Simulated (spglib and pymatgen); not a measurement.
Space group P6₃/mmc (No. 194); a = 3.0053 Å, b = 3.0053 Å, c = 12.0236 Å, α = 90.00°, β = 90.00°, γ = 120.00°

```csv
atom,site,symmetry,x,y,z
V,4f,3m.,0.3333,0.6667,0.0892
Ge,2d,-6m2,0.6667,0.3333,0.2500
C,2a,-3m.,0.0000,0.0000,0.0000
```

Problem. How many optical modes are there at Γ, of which symmetry, and which show in IR and Raman spectra?

Solution. Point group 6/mmm, 8 atoms in the primitive cell, 24 modes. Γ = A1g + 2B1g + E1g + 2E2g + 3A2u + 2B2u + 3E1u + 2E2u. Acoustic: A2u + E1u. IR active: 2A2u + 2E1u. Raman active: A1g + E1g + 2E2g. Silent: 2B1g + 2B2u + 2E2u. (Labels as in phonopy's character tables, standard setting.)

Problem. State what symmetry allows for the dielectric, piezoelectric and elastic tensors.

Solution. Point group: 6/mmm
Centre of inversion: yes
Chiral (Sohncke) group: no
Spontaneous polarisation: forbidden
Dielectric tensor: 2 independent; non-zero ε11, ε22, ε33
Piezoelectric tensor: all zero
Elastic tensor: 5 independent; non-zero C11, C12, C13, C22, C23, C33, C44, C55, C66

(Cartesian frame: a along x, b in the xy plane; Voigt indices.)

The structure is the DFT-relaxed one (GGA, GGA+U or r2SCAN) of Materials Project entry mp-9957. Analysis: spglib and pymatgen, 0.01 Å.
